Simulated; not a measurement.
Input and command of a calculation (plane waves; scalar-relativistic PAW potentials unless the input names others):

```yaml
crystal:
  lattice:
    - [4.8496712773, 0.0, 0.0]
    - [-2.4248356386, 4.1999385262, 0.0]
    - [0.0, 0.0, 5.98893405]
  atoms:
    - { symbol: Bi, position: [0.6666666667, 0.3333333333, 0.4618539868] }
    - { symbol: Bi, position: [0.3333333333, 0.6666666667, -0.0381460132] }
    - { symbol: P, position: [0.6666666667, 0.3333333333, 0.9121460132] }
    - { symbol: P, position: [0.3333333333, 0.6666666667, 0.4121460132] }
basis:
  ecutwfc: 420
kpoints:
  mp_grid: { grid: [12, 12, 6] }
hamiltonian:
  xc: pbesol
scf:
  Occupations: { method: gaussian, width: 0.01 }
  max_iter: 80
output:
  forces: true
  eigenvalues: true
  stress: true
```

```bash
dft run input.yaml --threads 2 --pin off --max-ram 5120MiB --backend cpu --events-out ev --progress --plain --runs-dir out
```

Question: What is wrong with this input?

Answer: The program refuses it, because of a misspelt key (the key scf.occupations typed as Occupations). With the key spelt rightly it is accepted.

Abridged log:
```
Error: YAML parse error: error: line 18 column 3: unknown field `Occupations`, expected one of max_iter, algorithm, n_extra_bands, self_checks, convergence, lower_state_search, omitted_lower_state_checks, lower_solution_reach, mixing, occupations, eigensolver, initial_density, exx
  --> <input>:18:3
   |
16 |   xc: pbesol
17 | scf:
18 |   Occupations: { method: gaussian, width: 0.01 }
   |   ^ unknown field `Occupations`, expected one of max_iter, algorithm, n_extra_bands, self_checks, convergence, lower_state_search, omitted_lower_state_checks, lower_solution_reach, mixing, occupations, eigensolver, initial_density, exx
19 |   max_iter: 80
20 | output:
   |
```